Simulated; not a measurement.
Q: H in space group P6_3/mmc (No. 194; H on 4f) is relaxed with r²SCAN+D4 in a plane-wave PAW code. What lattice parameters of the conventional cell result?

A: a = 3.484 Å, c = 5.354 Å.

Q: Give the free coordinates with the occupied sites.

A: In one choice of origin and axes:

| atom | site | symmetry | x | y | z |
|---|---|---|---|---|---|
| H | 4f | 3m. | 0.3333 | 0.6667 | 0.1807 |

Q: Is it a metal or does it have a gap at this level?

A: A gap of 9.52 eV, indirect.

The cell was relaxed with r²SCAN+D4 under the symmetry of its start. The substance is a gas or liquid at ambient conditions; this is its low-temperature solid.

Potentials: the later of the program's two PAW sets.
